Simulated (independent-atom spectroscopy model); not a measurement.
Simulated without chemical shifts from Dirac-Slater cross sections, dipole angular factors and TPP-2M paths; analyser transmission is flat. The TPP-2M gap parameter is set to 0, which shortens the paths if the solid is an insulator. Listed are full shells bound by more than 14 eV, with kinetic energy above 150 eV and area above 1 % of the strongest (a doublet is listed only if both partners pass the cuts on binding and kinetic energy, and then whole if its stronger partner passes 1 %); Auger lines and the 2s levels of N, O and F are left out, and shallow levels are bands in real solids. Conditions: photon energy 1253.6 eV, 60° between source and analyser; density 4.006 g/cm³.

Question: Which composition gives this spectrum?

| binding energy (eV) | relative intensity |
| --- | --- |
| 18.3 | 2.2 |
| 34.8 | 1.6 |
| 40.4 | 18.2 |
| 41.9 | 12.6 |
| 103.3 | 22.8 |
| 169.4 | 6.4 |
| 294.6 | 13.4 |
| 297.3 | 6.9 |
| 378.6 | 9.8 |
| 573.0 | 100.0 |
| 583.4 | 68.0 |
| 820.8 | 34.9 |
| 870.8 | 14.9 |
| 1006.0 | 8.3 |

In this model the signal per atom, relative to the largest, is 0.202 for the peak at 294.6, 1.00 for the peak at 573.0.

A. K₅Te₃
B. KTe
C. K₂Te
D. K₂Te₃

Answer: D. Assignments: 18.3 K 3p, 34.8 K 3s, 40.4 Te 4d5/2, 41.9 Te 4d3/2, 103.3 Te 4p, 169.4 Te 4s, 294.6 K 2p3/2, 297.3 K 2p1/2, 378.6 K 2s, 573.0 Te 3d5/2, 583.4 Te 3d3/2, 820.8 Te 3p3/2, 870.8 Te 3p1/2, 1006.0 Te 3s. Intensity over signal per atom gives K 13.4/0.202 ≈ 67, Te 100.0/1.00 ≈ 100, in the ratio 2 : 3.
